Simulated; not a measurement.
C in space group Im-3m (No. 229; C on 16f) at seven volumes, PBEsol (plane waves, PAW), atoms relaxed at each in a fixed cubic cell. One row is withheld.

| V (Å³/atom) | P (GPa) |
|---|---|
| 6.500 | 36.15 |
| 6.714 | 22.33 |
| 6.929 | ? |
| 7.143 | -0.02 |
| 7.357 | -9.01 |
| 7.571 | -16.79 |
| 7.786 | -23.51 |

**Question.** Fit the shown pressures and predict the withheld one.

**Answer.** Third-order Birch–Murnaghan: P = (3/2)B₀(x^(7/2) − x^(5/2))[1 + (3/4)(B′ − 4)(x − 1)] with x = (V₀/V)^(2/3). Least squares on the six rows gives V₀ = 7.142 Å³/atom, B₀ = 321.1 GPa, B′ = 3.79. At V = 6.929, x = 1.0204 and P = 10.30 GPa. The run itself gave 10.36 GPa.

The start of the workflow was typed in or built on a structure type; neither database checked (COD, Materials Project) lists it. It is not the phase usual at ambient conditions (space group No. 194, 227). The PBEsol relaxation kept the symmetry of its start; whether a distortion lowers the energy is not shown.

Potentials: the earlier of the program's two PAW sets. The files were generated under PBE; for other functionals the program regenerates the frozen cores, and for LDA and PBEsol the local potential too.
